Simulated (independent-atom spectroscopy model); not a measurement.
## Angle-resolved photoemission from 1.1 nm BaTiO₃ on Si

Model calculation of the angle-resolved photoelectron peak ratio of a uniform film on a substrate, with effective attenuation lengths from TPP-2M inelastic mean free paths (nominal band gaps) corrected for elastic scattering by the single-scattering albedo, Dirac-Hartree-Slater cross sections, magic-angle geometry in the dipole approximation. Angles are from the surface normal. Film BaTiO₃ (5.95 g/cm³) on Si (2.33 g/cm³), photon energy 1486.7 eV, peaks Ba 3d5/2 (film) and Si 2s (substrate).

Attenuation lengths: 1.18 nm for the film peak in the film, 2.02 nm for the substrate peak in the film and 2.75 nm in the substrate.

The ratio is R = R∞·[1 − exp(−d/(L_f cos θ))]/exp(−d/(L_s cos θ)), with L_f and L_s the first two lengths and R∞ = 3.515 the ratio of the bulk signals, which holds the third.

```csv
emission angle (°),film/substrate ratio
0,3.67
10,3.74
20,3.95
30,4.35
40,5.04
45,5.56
50,6.28
55,7.30
```
